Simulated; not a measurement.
**From formation energies to a reaction energy: WCl2F**

The calculation used an electronic-structure code, DFT PBE, scalar-relativistic, plane waves, PAW. Settings: cutoff 420 eV, Γ-centred meshes spaced at most about 0.3 Å⁻¹, and about 0.25 Å⁻¹ or finer for metals (2π included), Gaussian smearing. Spin is collinear in cells that carry moments; the others ran without spin or lost their moments.

Formation energies are uncorrected and refer to the elements' standard structures at the same level (Cl₂, F₂ as molecules).

These are static total energies at zero pressure. Weakly bound directions are ill-defined at this level, which has no dispersion term (WCl2 Cmce, WCl4 C2/m, WF6 Pnma). These runs have no spin–orbit coupling, which can matter for W. The magnetic state reached may not be the lowest.

A trial sheet of WCl2F (reached from: OsCl2O type; relaxed: layer group pmmm (No. 37), a = 3.566 Å, b = 4.126 Å, γ = 90.0°, thickness 3.35 Å between the outermost nuclei) has a formation energy of -1.009 eV/atom. At its composition the lowest mixture among the elements and 9 reference phases computed alike (others may be missing) consists of these:

```csv
phase,source,ΔE_f (eV/atom)
WCl2 (Cmce),Materials Project,-0.778
WCl4 (C2/m),Materials Project,-0.892
WF6 (Pnma),Materials Project,-2.724
```

Question: Write the balanced decomposition and find its energy per atom, per formula unit and per mole of formula units.

Answer: Balancing W, Cl and F gives 6 WCl2F → 4 WCl2 + WCl4 + WF6. The left side holds 24 atoms, and the products take 12/24 (WCl2), 5/24 (WCl4) and 7/24 (WF6) of them. The mixture therefore lies at 12/24 × (-0.778) + 5/24 × (-0.892) + 7/24 × (-2.724) = -1.369 eV/atom. The reaction energy is -1.369 − (-1.009) = -0.360 eV/atom. Times 4 atoms that is -1.440 eV per WCl2F, and times 96.485 it is -139 kJ per mole of WCl2F. Decomposition is downhill, so the trial structure is unstable against this mixture. The rivals are bulk phases, so the margin includes the cost of making a free sheet.
